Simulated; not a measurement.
This MgCuGeH structure is the end of a relaxation. The cell was found from a structure generator's guess, not taken from experiment.

These are results of DFT PBE, scalar-relativistic, plane waves, PAW, not measurements. Cutoff 420 eV, Γ-centred mesh, Gaussian smearing, no spin polarisation.

```cif
data_structure
_symmetry_space_group_name_H-M 'P 1'
_symmetry_Int_Tables_number 1
_cell_length_a 3.9460
_cell_length_b 3.9460
_cell_length_c 9.3129
_cell_angle_alpha 90.000
_cell_angle_beta 90.000
_cell_angle_gamma 120.000
_cell_volume 125.58
loop_
_atom_site_label
_atom_site_type_symbol
_atom_site_fract_x
_atom_site_fract_y
_atom_site_fract_z
_atom_site_occupancy
Mg1 Mg 0.66667 0.33333 0.45028 1
Mg2 Mg 0.33333 0.66667 0.95028 1
Cu1 Cu 0.66667 0.33333 0.15882 1
Cu2 Cu 0.33333 0.66667 0.65882 1
Ge1 Ge 0.33333 0.66667 0.24718 1
Ge2 Ge 0.66667 0.33333 0.74718 1
H1 H 0.66667 0.33333 0.98482 1
H2 H 0.33333 0.66667 0.48482 1
```

The zero of energy is the elements' standard structures at the same level (H₂ as a molecule); no fitted shifts are applied.

Question: What space group does it have?

Answer: P6_3mc (No. 186). Conventional cell: a = 3.946 Å, c = 9.313 Å. Around Mg lie 3 H at 2.30 Å, 1 Cu at 2.71 Å, 1 Ge at 2.77 Å, 3 Ge at 2.96 Å and 3 Cu at 2.99 Å; Cu is surrounded by 1 H at 1.62 Å, 3 Ge at 2.42 Å, 1 Mg at 2.71 Å and 3 Mg at 2.99 Å; Ge has 1 H at 2.21 Å, 3 Cu at 2.42 Å, 1 Mg at 2.77 Å and 3 Mg at 2.96 Å; H is surrounded by 1 Cu at 1.62 Å, 1 Ge at 2.21 Å and 3 Mg at 2.30 Å.

Question: What is its formation energy per atom?

Answer: +0.14 eV/atom. A positive value: parting into the elements would lower its energy.

Question: Is it a metal?

Answer: Yes, bands cross the Fermi level on the 12×12×4 mesh.

The last run used a 12×12×4 mesh (in the run's order of axes) for its 8-atom cell and Gaussian smearing of 0.10 eV. With hydrogen, zero-point motion can shift formation energies by some tens of meV/atom. A structure relaxed within its symmetry needn't be a true minimum.

Wall-clock times with 8 atoms in the input, where recorded: PBE single point, 9.4 s; PBE cell relaxation (2 runs), 93 s to 2.6 min each. They ran on one thread of Intel Xeon at 2.7 GHz. Launch command: `dft run input.yaml --threads 1 --pin off --max-ram 2560MiB --backend cpu --events-out ev --progress --plain --runs-dir out`. The times give a sense of scale, and aren't a controlled comparison. The hosts were shared, and the program was a development build.
